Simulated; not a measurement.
LaIr3B2

Level of theory: DFT, PBE with spin–orbit coupling, two-component spinors; plane waves to 420 eV with PAW datasets, 6×6×10 k-mesh, Gaussian smearing of 0.05 eV. The datasets are the program's generated set soft_2.

```yaml
crystal:
  lattice:
    - [5.54050, 0.00000, 0.00000]
    - [-2.77025, 4.79822, 0.00000]
    - [0.00000, 0.00000, 3.17801]
  atoms:
    - { symbol: La, position: [0.00000, 0.00000, 0.00000] }
    - { symbol: B, position: [0.33333, 0.66667, 0.00000] }
    - { symbol: B, position: [0.66667, 0.33333, 0.00000] }
    - { symbol: Ir, position: [0.50000, 0.00000, 0.50000] }
    - { symbol: Ir, position: [0.50000, 0.50000, 0.50000] }
    - { symbol: Ir, position: [0.00000, 0.50000, 0.50000] }
```

The chain of runs began from a cell as deposited in COD, expanded in volume.

The run above is the reference. The same cell was run again with other input settings; several of them aren't fit for production, so the rows show the settings' effect and aren't properties of the material.

```tsv
keys changed	outcome	ΔE (meV/atom)	P (GPa)	gap on the mesh (eV)	cell moment (μB)	largest force component (eV/Å)	SCF iterations	rough core-seconds	new warnings
none (reference)	converged	0.0	0.0	metal	0.00 (no moment typed)	0.000	–	–	–
hamiltonian.dispersion: "d3bj"; scf.occupations.width: 0.05 → 0.025	converged	–	-5.9	metal	0.00 (no moment typed)	0.000	10	110	–
scf.n_extra_bands: 4; basis.ecutwfc: 420 → "200 eV"; scf.algorithm: "density_mixing"	converged	5369.3	-0.6	metal	0.00 (no moment typed)	0.000	10	30	cutoff below recommended
scf.n_extra_bands: 32	converged	0.0	0.0	metal	0.00 (no moment typed)	0.000	10	70	–
scf.convergence.dr2_threshold: 1e-08	converged	0.0	0.0	metal	0.00 (no moment typed)	0.000	11	80	stress scf threshold loose
```

These changes also left energy (to 0.1 meV/atom), pressure, gap, moment and forces as in the reference: scf.mixing.preconditioner: "kerker_dos" | scf.mixing.preconditioner: "kerker_dos"; scf.eigensolver.kind: "davidson"; basis.precision: "f64"; scf.convergence.dr2_threshold: 1e-06 | scf.eigensolver.kind: "davidson"; basis.precision: "f64" | basis.xc_grid: 3.

ΔE is the energy with the smearing extrapolated to zero. It is left out where the change alters the Hamiltonian or the spin treatment. The varied runs start from atomic densities (corrected by the program's trained start where that serves), with the default search for lower states unless a row changes it.

Problem. What happens with these changes: basis.ecutwfc: 420 → "44.1 Ry"?

Solution. outcome converged, ΔE (meV/atom) -2.0, P (GPa) 0.0, gap on the mesh (eV) metal, cell moment (μB) 0.00 (no moment typed), largest force component (eV/Å) 0.000, SCF iterations 10, rough core-seconds 110.

Changing scf.mixing.preconditioner only steers the path to self-consistency, so the energy stays within 0.5 meV/atom.

The pair part of a dispersion correction pulls inward (a three-body part mostly pushes out), and in metals and ionic crystals with large ions it often overbinds.

Hardware for the timed run behind this: 4 threads of Arm Neoverse V2. The host was shared with other jobs. The program was a development build.
